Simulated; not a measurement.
K₂O (anti-fluorite) was relaxed and computed twice (plane waves, PAW), once with HSE06 and once with LDA.

```tsv
	run 1	run 2
cell	a = b = c = 6.396 Å, α = β = γ = 90.00°	a = b = c = 6.183 Å, α = β = γ = 90.00°
gap (eV)	3.09	2.01
B₀ by P(V) fit (GPa)	31.1	38.0
```

Task: Which run used which functional?

Result: Run 1 is HSE06, run 2 is LDA.

All cells were relaxed under the symmetry of their starts (and spin orders); stability against distortions was not tested throughout.

Potentials: the later of the program's two PAW sets.

The program is a plane-wave DFT code.
